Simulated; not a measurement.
According to PBE (plane waves, PAW), Cu₃Se₂ in the tetragonal phase (P-42_1m; Cu on 2a, Cu on 4e, Se on 4e) relaxes to a = 6.387 Å, c = 4.376 Å. Against the elements it lies at -13 kJ/mol of atoms, with no fitted shifts.

Electronic character: metallic (no gap).

The workflow started from a Materials Project entry (that database holds measured and hypothetical structures alike); the Crystallography Open Database files this formula in space group No. 113, but the cells were not matched. Whether it is the stable phase at ambient conditions was not checked. Symmetry was held in the PBE relaxation; whether a distortion lowers the energy is not shown. No spin polarisation was allowed. The references are the lowest solids computed at this level, not always the standard phases. Scalar-relativistic: spin–orbit coupling is off unless named, which matters more the heavier the elements.

Potentials: the later of the program's two PAW sets.
